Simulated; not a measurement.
Input file for the program:

Input:
```yaml
crystal:
  lattice:
    - [2.5694162476, 1.4834531622, 4.5886658573]
    - [-2.5694162476, 1.4834531622, 4.5886658573]
    - [0.0, -2.9669063244, 4.5886658573]
  atoms:
    - { symbol: Li, position: [0.7178705229, 0.7178705229, 0.7178705229] }
    - { symbol: Li, position: [0.2178705229, 0.2178705229, 0.2178705229] }
    - { symbol: Ta, position: [0.0009515277, 0.0009515277, 0.0009515277] }
    - { symbol: Ta, position: [0.5009515277, 0.5009515277, 0.5009515277] }
    - { symbol: O, position: [0.1354401606, 0.774814485, 0.3827363038] }
    - { symbol: O, position: [0.3827363038, 0.1354401606, 0.774814485] }
    - { symbol: O, position: [0.774814485, 0.3827363038, 0.1354401606] }
    - { symbol: O, position: [0.274814485, 0.6354401606, 0.8827363038] }
    - { symbol: O, position: [0.6354401606, 0.8827363038, 0.274814485] }
    - { symbol: O, position: [0.8827363038, 0.274814485, 0.6354401606] }
kpoints:
  mp_grid: { grid: [7, 7, 7] }
basis: { xc_grid: 2 }
hamiltonian:
  xc: pbesol
  pseudopotentials: { paw: { folder: ./paw }, kind: paw }
scf:
  occupations: { method: gaussian, width: 0.01 }
relax:
  f_tol: 0.002
  max_steps: 60
  cell: { stress_tol: 0.03 }
output: { eigenvalues: true }
```

Output (shortened):

```
Pseudopotential: Li, paw, valence charge 3
Pseudopotential: Ta, paw, valence charge 13
Pseudopotential: O, paw, valence charge 6
Functional definition: PBEsol
Crystal: 10 atoms, lattice volume = 104.941 Å³
Basis set: ecut = 420 eV, 2079 PW (Γ), exchange–correlation on 80×80×80 points (8 copies of the dense FFT grid, shifted against one another)
Bands: 44, of which v1, the nominal top of the filled ones, is band 34 counted from 1 (33 counted from 0)
Symmetry: 6 space group operations
Space group: R3c (ITA 161), of the structure as read, at distance tolerance 4.7e-5 Å
k-points: 44 of 343 (time reversal used)
SCF iter   1: F=—  HF=-23398.641125 eV  |F-HF|=—  |Δ(HF+E_count)|=         —  Δρ=6.15e-2  dr2=3.03e0  ethr=3.10e-3  ⟨swp⟩=6.1  Hψ=7778  notcnv=0  defer=3
preconditioner: auto → Resta (q_TF=auto, 2.538 Å⁻¹)
SCF iter   2: F=—  HF=-23398.294179 eV  |F-HF|=—  |Δ(HF+E_count)|=   3.47e-1  Δρ=3.30e-2  dr2=6.61e-1  ethr=3.10e-3  ⟨swp⟩=2.8  Hψ=3552  notcnv=0  defer=167
SCF iter   3: F=—  HF=-23398.249634 eV  |F-HF|=—  |Δ(HF+E_count)|=   4.45e-2  Δρ=1.15e-2  dr2=1.13e-1  ethr=9.73e-4  ⟨swp⟩=2.0  Hψ=2042  notcnv=0  defer=167
SCF iter   4: F=—  HF=-23398.251519 eV  |F-HF|=—  |Δ(HF+E_count)|=   1.88e-3  Δρ=2.23e-3  dr2=5.92e-3  ethr=1.66e-4  ⟨swp⟩=3.0  Hψ=3538  notcnv=0  defer=167
SCF iter   5: F=—  HF=-23398.253316 eV  |F-HF|=—  |Δ(HF+E_count)|=   1.80e-3  Δρ=3.67e-4  dr2=1.16e-4  ethr=8.71e-6  ⟨swp⟩=2.0  Hψ=2834  notcnv=0  defer=167
SCF iter   6: F=—  HF=-23398.253429 eV  |F-HF|=—  |Δ(HF+E_count)|=   1.13e-4  Δρ=8.53e-5  dr2=1.06e-5  ethr=1.70e-7  ⟨swp⟩=2.1  Hψ=3083  notcnv=0  defer=167
SCF iter   7: F=—  HF=-23398.253442 eV  |F-HF|=—  |Δ(HF+E_count)|=   1.32e-5  Δρ=1.97e-5  dr2=4.46e-7  ethr=1.56e-8  ⟨swp⟩=2.0  Hψ=2637  notcnv=0  defer=167
SCF iter   8: F=-23398.253443 eV  HF=-23398.253443 eV  |F-HF|=1.26e-8  |Δ(HF+E_count)|=   4.26e-7  Δρ=3.69e-6  dr2=1.43e-8  ethr=1.47e-10  ⟨swp⟩=11.4  Hψ=8197  notcnv=0
SCF 1 converged in 8 iterations: F = -23398.253443 eV  dr2 = 1.43e-8
relax step   1: F+E_penalty+E_count = -23398.25344256 eV  Δ(F+E_penalty+E_count) = +0.000e0 eV  max|allowed force component| = 1.951e-3 eV/Å  Δτ_max = 0.0000 Å  P = -0.013 GPa  Ω = 104.941 Å³  (8 SCF iters, dr2 threshold 1.00e-7 eV, accepted)
Crystal: 10 atoms, lattice volume = 104.941 Å³
iter 1 solved again at ethr=2.91e-9 eV; its pass at ethr=3.10e-3 eV (dr2=1.98e-6 eV) is discarded
SCF iter   1: F=—  HF=-23398.253442 eV  |F-HF|=—  |Δ(HF+E_count)|=         —  Δρ=3.69e-6  dr2=1.44e-8  ethr=2.91e-9  ⟨swp⟩=4.2  Hψ=14673  notcnv=0
preconditioner: auto → Resta (q_TF=auto, 2.538 Å⁻¹)
SCF iter   2: F=—  HF=-23398.253443 eV  |F-HF|=—  |Δ(HF+E_count)|=   7.62e-7  Δρ=2.45e-6  dr2=6.70e-9  ethr=2.12e-11  ⟨swp⟩=2.0  Hψ=3138  notcnv=0
SCF iter   3: F=—  HF=-23398.253443 eV  |F-HF|=—  |Δ(HF+E_count)|=   7.30e-9  Δρ=7.26e-7  dr2=5.29e-10  ethr=9.85e-12  ⟨swp⟩=2.0  Hψ=3253  notcnv=0
SCF iter   4: F=—  HF=-23398.253443 eV  |F-HF|=—  |Δ(HF+E_count)|=  2.87e-10  Δρ=4.52e-7  dr2=1.99e-10  ethr=1.00e-12  ⟨swp⟩=2.0  Hψ=2820  notcnv=0
SCF iter   5: F=-23398.253443 eV  HF=-23398.253443 eV  |F-HF|=7.28e-12  |Δ(HF+E_count)|=  2.18e-11  Δρ=7.34e-8  dr2=6.16e-12  ethr=1.00e-12  ⟨swp⟩=3.5  Hψ=6537  notcnv=0
SCF 2 converged in 5 iterations: F = -23398.253443 eV  dr2 = 6.16e-12
relax step   2: F+E_penalty+E_count = -23398.25344256 eV  Δ(F+E_penalty+E_count) = -2.339e-9 eV  max|allowed force component| = 1.937e-3 eV/Å  Δτ_max = 0.0000 Å  P = -0.013 GPa  Ω = 104.941 Å³  stress off target by 2.72e-2 GPa  SCF on the basis re-selected at …
basis re-selected at this cell: Δ(F+E_penalty+E_count) = -2.339e-9 eV, ΔP =  0.000 GPa vs the last step
the relaxation is at rest under the 6 symmetry operations that the run kept from its start: a minimum is not shown …
SCF converged after 5 iterations
Stability not checked: this state was not tested for a lower state beside it, because too few of the mixer's solves of this state at the end of the SCF gave a …
Free energy (F): -23398.253443 eV
Harris-Foulkes:  -23398.253443 eV  (|F-HF|=7.28e-12)
Internal energy: -23398.253443 eV  (E = F + TS)
E sigma→0 (E₀):  -23398.253443 eV
Fermi energy:    9.472416 eV
--- Per-component energies (eV) ---
  E_band       = -593.937757
  E_kinetic    = 1819.204577
  E_local      = -3969.109814  (includes V_loc(G=0)·N_el)
  E_nonlocal   = 264.007386
  E_hartree    = 1413.900843
  E_xc         = -1077.605430
  E_vxc        = -1031.705641  (∫ρ·V_xc dr)
  E_paw        = -17351.107730  (= ΣΔE_a)
  E_vpaw       = -504.141222  (= ΣTr[D̂ρ^β])
  E_aug_tail   = 0.005345  (compensation charges beyond the density's cutoff)
  E_ewald      = -4498.187774
  E_core_change = 0.639153  (= ΣΔE_core)
  E_smearing   =  0.000000  (= −TS)
  E_closure    = 0.000000  (closes the sum)
  Σ components = -23398.253443   (vs F -23398.253443, Δ=0.00e0)
  [band-id]    e_kinetic+e_local+e_nonlocal+2·e_hartree+e_vxc+e_vpaw+e_augmentation_tail = -593.937682   (vs E_band -593.937757, Δ=7.50e-5)
--- Forces (eV/Å), atoms counted from 1 ---
  atom   1  Li     0.00000000     0.00000000    -0.00193688
  atom   2  Li     0.00000000     0.00000000    -0.00193688
  atom   3  Ta     0.00000000     0.00000000     0.00121980
  atom   4  Ta     0.00000000     0.00000000     0.00121980
  atom   5  O      0.00090232     0.00018362     0.00023898
  atom   6  O     -0.00061018     0.00068962     0.00023898
  atom   7  O     -0.00029214    -0.00087324     0.00023898
  atom   8  O     -0.00090232     0.00018362     0.00023898
  atom   9  O      0.00061018     0.00068962     0.00023898
  atom  10  O      0.00029214    -0.00087324     0.00023898
  max |Σ_I F_I| component: 3.15e-7 eV/Å
--- Stress (GPa, compression-positive) ---
       -0.005415       0.000000       0.000000
        0.000000      -0.005415       0.000000
        0.000000       0.000000      -0.027163
  P = ⅓ Tr σ = -0.0127 GPa (-0.127 kbar)
--- Band table (eV; the first three rows and the last of 44) ---
  k-point 0: bands = ["-59.2252", "-59.2210", "-34.3342", "-34.3310", "-25.9088", "-25.9088", "-25.8802", "-25.7905", "-25.7905", "-25.7404", "-9.7817", "-8.8652", "-8.8652", "-7.8433", "-7.6880", "-7.6880", "2.7758", "2.8374", "2.8374", "3.1936", "3.1936", …
  k-point 1: bands = ["-59.2250", "-59.2212", "-34.3340", "-34.3312", "-25.9038", "-25.9032", "-25.8731", "-25.7970", "-25.7966", "-25.7473", "-9.6919", "-8.8193", "-8.8163", "-7.9106", "-7.7891", "-7.7581", "2.8098", "2.9333", "2.9960", "3.2567", "3.3382", …
  k-point 2: bands = ["-59.2244", "-59.2218", "-34.3337", "-34.3316", "-25.8890", "-25.8873", "-25.8536", "-25.8148", "-25.8135", "-25.7667", "-9.4355", "-8.6915", "-8.6782", "-8.1539", "-8.0023", "-7.9444", "3.0049", "3.1658", "3.3029", "3.5335", "3.7553", …
  k-point 43: bands = ["-59.2232", "-59.2230", "-34.3327", "-34.3326", "-25.8861", "-25.8666", "-25.8490", "-25.8345", "-25.8036", "-25.7862", "-9.0182", "-8.8895", "-8.4034", "-8.3663", "-8.2411", "-8.0911", "3.2124", "3.5594", "3.6750", "3.9784", "4.0629", …
--- Relaxed structure (1 steps of the walk, 1 accepted, 1 SCFs on fresh bases) ---
  F+E_penalty+E_count = -23398.25344256 eV   max|allowed force component| = 1.937e-3 eV/Å   (the final SCF, on the basis selected at the relaxed cell)
  cell:  # Å, volume = 104.9412 Å³
    - [2.5694162475895577, 1.483453162206029, 4.5886658573]
    - [-2.5694162475895577, 1.483453162206029, 4.5886658573]
    - [0.0, -2.966906324412058, 4.5886658573]
  atoms:
    - { symbol: Li, position: [0.7178705229, 0.7178705229, 0.7178705229] }
    - { symbol: Li, position: [0.21787052290000003, 0.21787052290000003, 0.21787052290000003] }
    - { symbol: Ta, position: [0.0009515276999999999, 0.0009515276999999999, 0.0009515276999999999] }
    - { symbol: Ta, position: [0.5009515277, 0.5009515277, 0.5009515277] }
    - { symbol: O, position: [0.13544016060000003, 0.774814485, 0.3827363038] }
    - { symbol: O, position: [0.38273630380000007, 0.13544016060000008, 0.774814485] }
    - { symbol: O, position: [0.774814485, 0.38273630380000007, 0.13544016060000003] }
    - { symbol: O, position: [0.27481448499999994, 0.6354401606, 0.8827363038] }
    - { symbol: O, position: [0.6354401606, 0.8827363038, 0.27481448499999994] }
    - { symbol: O, position: [0.8827363038, 0.27481448499999994, 0.6354401606] }
```

Cost: very roughly 50 core-seconds on shared cores.

Symmetry was held in the PBEsol relaxation. The run is not spin-polarised. Spin–orbit coupling is left out wherever it is not named.

Potentials: the earlier of the program's two PAW sets. The files were generated under PBE; for other functionals the program regenerates the frozen cores, and for LDA and PBEsol the local potential too.

The program is a plane-wave DFT code.
